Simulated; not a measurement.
## Computed properties of BeTe

BeTe:
```
BeTe
1.0
    3.84860     0.00000     0.00000
   -1.92430     3.33298     0.00000
    0.00000     0.00000     6.02573
Be Te
2 2
Cartesian
  0.00000   0.00000   0.00000
  0.00000   0.00000   3.01286
  0.00000   2.22199   1.50643
  1.92430   1.11099   4.51930
```

Space group P6_3/mmc (No. 194), NiAs type; conventional cell a = 3.849 Å, b = 3.849 Å, c = 6.026 Å, α = 90.00°, β = 90.00°, γ = 120.00°.

Method: plane-wave PAW PBE. Structure relaxed to zero pressure with the same functional. Other levels are named where they apply.

Cell and energy:

```json
{
 "volume_per_atom": "19.32 Å³",
 "density": "5.87 g/cm³",
 "Formation energy from the elements (no fitted shifts)": "0.13 eV/atom"
}
```

Electronic structure:

```json
{
  "electronic_character": "metallic (no gap)",
  "Density of states at the Fermi level": "0.14 states/eV per atom (mean over ±0.08 eV)"
}
```

Mechanics:

```json
{
 "Bulk modulus (Birch–Murnaghan fit)": "671 kbar",
 "Pressure derivative B′": "4.1"
}
```

A made-up cell: these elements were put on the sites of a structure type; neither database checked (COD, Materials Project) lists it. COD files the formula under space group No. 216, so this cell is another polymorph or a model. Its standing as an ambient phase is unchecked. The cell was relaxed with PBE under the symmetry of its start; whether a distortion lowers the energy is not shown. The references are the lowest solids computed at this level, not always the standard phases. Spin–orbit coupling is left out wherever it is not named.

Potentials: the later of the program's two PAW sets.
